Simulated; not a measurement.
Consider the following.

Ti:
```xyz
2
Lattice="0.0000 2.9324 2.9324 2.9324 0.0000 2.9324 2.9324 2.9324 0.0000" Properties=species:S:1:pos:R:3 pbc="T T T"
Ti     0.0000     0.0000     0.0000
Ti     1.4662     1.4662     1.4662
```
The run is spin-polarised.

This is the PBEsol-relaxed structure.

Q: All from DFT-PBEsol with PAW potentials, unless another level is named. Predict the magnetic order.

A: ferromagnetic.

Space group Fd-3m (diamond). The start of the workflow was typed in or built on a structure type; neither database checked (COD, Materials Project) lists it. It is not the phase usual at ambient conditions (space group No. 194). The PBEsol relaxation kept the symmetry of its start. At this level the phase is mechanically unstable. Spin order of the final state: ferromagnetic, chosen from 4 collinear starts compared on coarse meshes (ties went to the first, and starts can fall back to one state), not a proven ground state.

Potentials: the later of the program's two PAW sets.
